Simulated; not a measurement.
CaZn2As2:
```cif
data_As2CaZn2
_chemical_formula_sum 'As2 Ca1 Zn2'
_space_group_name_H-M_alt 'P-3m1'
_space_group_IT_number 164
_space_group_name_Hall '-P 3 2"'
_cell_length_a 4.18801
_cell_length_b 4.18801
_cell_length_c 7.02992
_cell_angle_alpha 90.000
_cell_angle_beta 90.000
_cell_angle_gamma 120.000
loop_
_atom_site_label
_atom_site_type_symbol
_atom_site_symmetry_multiplicity
_atom_site_Wyckoff_symbol
_atom_site_fract_x
_atom_site_fract_y
_atom_site_fract_z
_atom_site_occupancy
As1 As 2 d 0.33333 0.66667 0.25783 1
Ca1 Ca 1 a 0.00000 0.00000 0.00000 1
Zn1 Zn 2 d 0.66667 0.33333 0.36865 1
```

Relaxed at zero pressure with DFT-PBE with PAW potentials.

### Question
The volume is lowered by 9 % and shape and atoms relax at that volume. What pressure results, and how do the axes share the change?

### Answer
6.6 GPa; a -2.8 %, b -2.8 %, c -3.8 %; the energy rises by 37 meV/atom.

### Question
The gap sampled on the k-mesh is 0.39 eV before. And after?

### Answer
0.63 eV.

### Question
Give the new structure.

### Answer

Space group P-3m1 (No. 164); a = b = 4.073 Å, c = 6.765 Å, α = β = 90.00°, γ = 120.00°

```
atom  site  symmetry       x       y       z
----  ----  --------  ------  ------  ------
As      2d       3m.  0.3333  0.6667  0.2526
Ca      1a      -3m.  0.0000  0.0000  0.0000
Zn      2d       3m.  0.6667  0.3333  0.3689
```

The phase is kept; no other phase was compared at this pressure.

The workflow started from an entry of the Crystallography Open Database (COD). Its standing as an ambient phase is unchecked. The PBE relaxation kept the symmetry of its start; its stability against distortions is not shown here. Scalar-relativistic: spin–orbit coupling is off unless named, which matters more the heavier the elements.

Potentials: the later of the program's two PAW sets.
